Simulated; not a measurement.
# Si with yttrium replacing Si: gradients before and after relaxing the atoms

Start: a supercell of Si (diamond type, Fd-3m) built from a COD entry (the entry's cell lengths or inner coordinates differ somewhat from later room-temperature determinations), with all atoms left at the host's positions.

```cif
data_YSi53
_symmetry_space_group_name_H-M 'F-43m'
_symmetry_Int_Tables_number 216
_cell_length_a 16.2814
_cell_length_b 16.2814
_cell_length_c 16.2814
_cell_angle_alpha 90.000
_cell_angle_beta 90.000
_cell_angle_gamma 90.000
loop_
_atom_site_label
_atom_site_type_symbol
_atom_site_symmetry_multiplicity
_atom_site_Wyckoff_symbol
_atom_site_fract_x
_atom_site_fract_y
_atom_site_fract_z
Y Y 4 d 0.2500 0.7500 0.2500
Si2 Si 48 h 0.4167 0.7500 0.4167
Si5 Si 16 e 0.5833 0.5833 0.4167
Si9 Si 16 e 0.9167 0.4167 0.5833
Si15 Si 24 g 0.7500 0.4167 0.7500
Si28 Si 16 e 0.1667 0.8333 0.1667
Si30 Si 24 f 0.5000 0.8333 0.5000
Si32 Si 48 h 0.5000 0.6667 0.3333
Si41 Si 4 b 0.5000 0.5000 0.5000
Si45 Si 16 e 0.8333 0.3333 0.6667
```

One atom of each set is listed; the run and its k-mesh use a cell of 54 atoms with edges of 11.51, 11.51, 11.51 Å.

Computed with an electronic-structure code: DFT, PBE, plane waves and PAW, scalar-relativistic, 420 eV cutoff, Γ-centred 2×2×2 k-points, Fermi–Dirac smearing 0.01 eV, cell charge -1.

The largest force at the start is 4.9 eV/Å. Relaxing the ions at fixed cell moves them by 0.327 Å at most (atom 28, Si) and 0.091 Å rms.

| site | moved (Å) | first shell before | first shell after | V_zz before (10²¹ V/m²) | η before |
| --- | --- | --- | --- | --- | --- |
| Y | 0.000 | 4 Si at 2.35 Å | 4 Si at 2.68 Å | 0.00 | – |
| Si2 | 0.034 | 4 Si at 2.35 Å | 4 Si at 2.29–2.35 Å | 0.45 | 0.73 |
| Si5 | 0.003 | 4 Si at 2.35 Å | 4 Si at 2.35 Å | 0.12 | 0.00 |
| Si9 | 0.006 | 4 Si at 2.35 Å | 4 Si at 2.35–2.36 Å | 0.14 | 0.00 |
| Si15 | 0.002 | 4 Si at 2.35 Å | 4 Si at 2.35 Å | -0.084 | 0.73 |
| Si28 | 0.327 | 1 Y at 2.35 Å, 3 Si at 2.35 Å | 3 Si at 2.29 Å, 1 Y at 2.68 Å | -5.32 | 0.00 |
| Si30 | 0.019 | 4 Si at 2.35 Å | 4 Si at 2.31–2.36 Å | -0.47 | 0.53 |
| Si32 | 0.004 | 4 Si at 2.35 Å | 4 Si at 2.35 Å | 0.14 | 0.10 |
| Si45 | 0.007 | 4 Si at 2.35 Å | 4 Si at 2.35 Å | -0.078 | 0.00 |

(1) How do the gradients change?

Results:

(1) 

```
site  V_zz after  η after  change of V_zz
   Y        0.00        –            0.00
 Si2        0.42     0.90               –
 Si5       0.084     0.00           -0.03
 Si9        0.11     0.00           -0.03
Si15       0.023     0.64               –
Si28       -4.65     0.00           +0.67
Si30        0.66     0.57               –
Si32        0.15     0.48               –
Si45       -0.25     0.00           -0.17
```

The largest change of V_zz along a kept axis is on Si28, from -5.32 to -4.65. In per cent, |V_zz| changes by -13 on Si (all sites that start above 0.5). On Si30, Si2, Si32, Si15 the largest principal value lies along another axis in the second run, so the two V_zz can't be compared directly. Other sites without a gradient aren't listed.

The defect repeats with the cell of 54 atoms, so it feels its images: sites between two images don't show the values beside a lone defect, and zeros or small values of η there can come from the images' arrangement. A uniform background compensates the cell's charge. Without spin–orbit coupling (the program notes it for Y) the gradients can shift by some per cent, and by up to a factor of two, as the program warns.
Before: With a gap of 0.4 eV on this mesh, small gradients can still move by 0.1 × 10²¹ V/m² or more as the k-mesh gets denser. The neighbours have not yet relaxed around the defect (largest force 4.9 eV/Å), so the values at and beside it are those of a strained start, not of the defect in a real crystal.
After: The relaxation keeps the site symmetry -43m of the start, so the impurity can't leave its site; a start off the site could end lower. With a gap of 0.2 eV on this mesh, small gradients can still move by 0.1 × 10²¹ V/m² or more as the k-mesh gets denser.

Time and hardware: of two timed runs behind this (inputs of 54 atoms), the shorter took 68 s of wall time and the longer 3.1 min, on one thread of Arm Neoverse V1. Launch command: `dft run input.yaml --threads 1 --pin off --max-ram 3072MiB --backend cpu --events-out ev --progress --plain --runs-dir out`. The machines were shared, and the program was a development build.
